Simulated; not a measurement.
## Sc3InB: computed property card

Sc3InB:
```cif
data_BInSc3
_chemical_formula_sum 'B1 In1 Sc3'
_space_group_name_H-M_alt 'Pm-3m'
_space_group_IT_number 221
_space_group_name_Hall '-P 4 2 3'
_cell_length_a 4.68128
_cell_length_b 4.68128
_cell_length_c 4.68128
_cell_angle_alpha 90.000
_cell_angle_beta 90.000
_cell_angle_gamma 90.000
loop_
_atom_site_label
_atom_site_type_symbol
_atom_site_symmetry_multiplicity
_atom_site_Wyckoff_symbol
_atom_site_fract_x
_atom_site_fract_y
_atom_site_fract_z
_atom_site_occupancy
B1 B 1 b 0.50000 0.50000 0.50000 1
In1 In 1 a 0.00000 0.00000 0.00000 1
Sc1 Sc 3 c 0.00000 0.50000 0.50000 1
```

Space group Pm-3m (No. 221), anti-perovskite; conventional cell a = b = c = 4.6813 Å, α = β = γ = 90.00°.

Method: the unnamed program at the r²SCAN level (PAW). Structure relaxed to zero pressure with the same functional. Other levels are named where they apply.

**Cell and energy**

```yaml
volume_per_atom: 20.52 Å³
density: 4.22 g/cm³
Formation energy from the elements (no fitted shifts): -0.51 eV/atom
```

**Electronic structure**

```yaml
electronic_character: metallic (no gap)
Density of states at the Fermi level: 0.87 states/eV per atom (mean over ±0.08 eV)
Gap with spin–orbit coupling: none (metallic)
```

**Mechanics**

```yaml
Bulk modulus (Birch–Murnaghan fit): 82.6 GPa
Pressure derivative B′: 3.8
Elastic constants (relaxed ions, GPa): C11 = 176, C12 = 35.4, C44 = 55.3
mechanical_stability: stable (all eigenvalues of C positive)
hill_bulk_and_shear_moduli: 82.3 and 60.9 GPa
Young's modulus: 147 GPa
Poisson's ratio: 0.20
debye_temperature_from_the_elastic_constants: 456 K
```

**Phonons**

```yaml
highest_zone_centre_frequency: 462 cm⁻¹
zone_centre_stability: no imaginary mode at Γ
```

**Charges**

```yaml
bader_charges: B -2.49, In -2.06, Sc +1.52 e
```

The workflow started from an entry of the Crystallography Open Database (COD). Whether it is the stable phase at ambient conditions was not checked. The cell was relaxed with r²SCAN under the symmetry of its start. The run is not spin-polarised. As this level gives no gap, shear constants depend on the k-mesh and smearing (Fermi–Dirac, 0.1 eV here). As this level gives no gap, phonon frequencies hold no LO–TO term and depend on the k-mesh and smearing (Fermi–Dirac, 0.1 eV here). The references are the lowest solids computed at this level, not always the standard phases. Scalar-relativistic: spin–orbit coupling is off unless named, which matters more the heavier the elements.

Potentials: the later of the program's two PAW sets.
